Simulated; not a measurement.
ZnSe in space group Pnma (No. 62; Zn on 4c, Se on 4c) at seven volumes, DFT-r²SCAN+D4 with PAW potentials, shape and atoms relaxed at each. One row is withheld.

```
V (Å³/atom)  P (GPa)  gap on the k-mesh (eV)
-----------  -------  ----------------------
21.144          3.33                    1.80
21.841          1.99                    1.89
22.538             ?                       ?
23.235          0.00                    2.01
23.932         -0.65                    2.03
24.629         -1.08                    2.05
25.326         -1.33                    2.06
```

Question: Fit the shown pressures and predict the withheld one.

Answer: P = (3/2)B₀(x^(7/2) − x^(5/2))[1 + (3/4)(B′ − 4)(x − 1)] with x = (V₀/V)^(2/3). Least squares on the six rows gives V₀ = 23.237 Å³/atom, B₀ = 23.8 GPa, B′ = 8.96. At V = 22.538, x = 1.0206 and P = 0.83 GPa. The run itself gave 0.88 GPa.

Question: Do the same for the gap.

Answer: A parabola in y = ln(V/V₀) gives E_g = 2.00 + (1.3)y + (-8)y² eV; at y = -0.0305 that is 1.96 eV. The run gave 1.99 eV.

The start of the workflow was typed in or built on a structure type; neither database checked (COD, Materials Project) lists it. It is not the phase usual at ambient conditions (space group No. 216). The cell was relaxed with r²SCAN+D4 under the symmetry of its start; its stability against distortions is not shown here. Spin–orbit coupling is left out wherever it is not named.

Potentials: the earlier of the program's two PAW sets. The files were generated under PBE; for other functionals the program regenerates the frozen cores, and for LDA and PBEsol the local potential too.
